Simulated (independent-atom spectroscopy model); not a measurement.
**X-ray fluorescence of LiErO₂**

Material: LiErO₂, density 6.831 g/cm³ (from a cell in the Crystallography Open Database). Calculated with the Sherman equation for a thick sample under monochromatic light: primary fluorescence only, ideal detector. Only a fixed set of main lines is modelled (Kα, Kβ; from Sc Lℓ, Lη, Lα, Lβ1-4,6,15, Lγ1-3; from Gd Mα and Mβ, which are rough), and Siegbahn partners within 80 eV are merged at their weighted mean. Lines under 1 keV or 0.3 % are left out.

Conditions: 22.163 keV photons, incidence 90°, take-off 30° from the surface.

```
energy (keV)  assignment  relative intensity  depth (μm)
       1.405    Er Mα1,2                 1.5        0.50
       6.151       Er Lℓ                 3.3         3.2
       6.944    Er Lα1,2               100.0         4.2
       7.058       Er Lη                 1.8         4.4
       7.745      Er Lβ4                18.6         5.4
       7.811      Er Lβ1                83.4         5.5
       7.909      Er Lβ6                 1.4         5.7
       7.939      Er Lβ3                26.8         5.7
       8.189   Er Lβ2,15                24.6         6.1
       9.088      Er Lγ1                 8.8         3.3
       9.412    Er Lγ2,3                 5.3         2.7
```

The depth is the 1/e sampling depth of each line in this geometry.

No peak is listed for Li, O: its lines are not excited, lie outside the range or fall under the cut.
